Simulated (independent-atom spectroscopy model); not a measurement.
Simulated ion backscattering from a thin film (Rutherford cross sections with L'Ecuyer screening, mean atomic weights, no energy loss or resonances); ideal resolution, and atoms about as light as the ion give no peak. Conditions: 2 MeV ⁴He ions, scattering angle 120°.

Question: Which composition gives this spectrum?

```csv
energy (keV),relative intensity
927,0.78
1354,7.7
1655,29.3
1846,100.0
```

In this model the signal per atom, relative to the largest, is 0.0157 for the peak at 927, 0.0581 for the peak at 1354, 0.220 for the peak at 1655, 1.00 for the peak at 1846.

A. Sm₆Cu₈P₈O₃
B. Sm₃Cu₅P₈O₂
C. Sm₃Cu₄P₈O₃
D. Sm₄Cu₁₆P₁₀O₃

Answer: A. Assignments: 927 O, 1354 P, 1655 Cu, 1846 Sm. Intensity over signal per atom gives O 0.78/0.0157 ≈ 50, P 7.7/0.0581 ≈ 130, Cu 29.3/0.220 ≈ 130, Sm 100.0/1.00 ≈ 100, in the ratio 3 : 8 : 8 : 6.
